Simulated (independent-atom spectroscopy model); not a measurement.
**FeRePb₂O₆: electron backscattering and penetration**

Material: FeRePb₂O₆, density 9.592 g/cm³ (from a DFT-relaxed cell). Simulated by single-scattering Monte Carlo in a thick homogeneous target (6000 tracks per energy, so values carry statistical noise): Dirac partial-wave elastic cross sections of free atoms and continuous slowing down by the Joy-Luo formula, without straggling or secondary electrons. Tracks are followed down to 3 % of the beam energy or 100 eV, whichever is larger.

Input settings:

```yaml
task: "sem"
elements: ["Fe", "Re", "Pb", "O"]
counts: [1, 1, 2, 6]
density: 9.592   # g/cm^3
beam_energy: [3, 7, 20]   # keV
tilt: 60   # deg
```

Beam tilt 60° from the normal.

| beam (keV) | backscatter coefficient | mean exit energy / beam energy | depth holding 99 % of tracks (nm) | median deposition depth (nm) | radius holding 90 % of exits (nm) |
| --- | --- | --- | --- | --- | --- |
| 3 | 0.53 | 0.75 | 54 | 12 | 31 |
| 7 | 0.55 | 0.79 | 180 | 45 | 100 |
| 20 | 0.59 | 0.82 | 930 | 240 | 520 |

Run: 0.71 s of CPU time on 1 thread of Intel(R) Xeon(R) Processor @ 2.60GHz (shared host), peak memory 0.87 GiB.
